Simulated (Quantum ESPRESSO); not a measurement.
Field gradients of LiP(HO)2 from the PAW reconstruction of the field gradient on a scalar-relativistic PBE ground state (a modified build of Quantum ESPRESSO, JTH datasets), 30 Ha, k-mesh 5×5×4 through Γ:

```
CELL_PARAMETERS angstrom
      4.74692    -2.75587     0.00000
      4.74692     2.75587     0.00000
     -2.11828     0.00000     6.23973
ATOMIC_POSITIONS crystal
  Li 0.25030 0.74970 0.00000
  Li 0.74970 0.25030 0.00000
  H  0.64309 0.04669 0.41565
  H  0.35691 0.95331 0.58435
  H  0.95331 0.35691 0.58435
  H  0.04669 0.64309 0.41565
  P  0.81046 0.81046 0.27439
  P  0.18954 0.18954 0.72561
  O  0.91684 0.91684 0.14430
  O  0.08316 0.08316 0.85570
  O  0.64786 0.64786 0.15723
  O  0.35214 0.35214 0.84277
```
The cell was made here from a computed Materials Project entry: O11 and its equivalents moved by 0.04 Å along (1.00, 0.00, 0.02), space group kept. The parent is LiP(HO)2 in C2/m; whether this form has been observed was not checked. Stability against distortions was not tested.

Vzz is the sum of three terms, each taken along its main axis: the smooth valence density, the ions (nucleus and frozen core) with the augmentation charges of all other spheres, and the all-electron minus smooth density in the atom's own sphere. The split hangs on the datasets.  Cores are frozen. Against all-electron runs on small test molecules, this scheme's |Vzz| missed by −3 to +1 % on H, −2 to +6 % on O. P had no test against all-electron runs.

| site | smooth valence density | ions and other spheres | own sphere | Vzz (a.u.) |
|---|---|---|---|---|
| H (atoms 3, 4, 5, 6) | -0.460 | 0.623 | (withheld) | (withheld) |
| P (atoms 7, 8) | -0.454 | 0.419 | (withheld) | (withheld) |
| O1 (atoms 9, 10) | -0.324 | 0.547 | (withheld) | (withheld) |
| O2 (atoms 11, 12) | -0.362 | 0.573 | (withheld) | (withheld) |

Q: What belongs in the gaps?

A: 
- H (atoms 3, 4, 5, 6), own sphere: -0.001
- H (atoms 3, 4, 5, 6), Vzz (a.u.): 0.161
- P (atoms 7, 8), own sphere: -0.088
- P (atoms 7, 8), Vzz (a.u.): -0.123
- O1 (atoms 9, 10), own sphere: 0.587
- O1 (atoms 9, 10), Vzz (a.u.): 0.809
- O2 (atoms 11, 12), own sphere: 0.512
- O2 (atoms 11, 12), Vzz (a.u.): 0.723
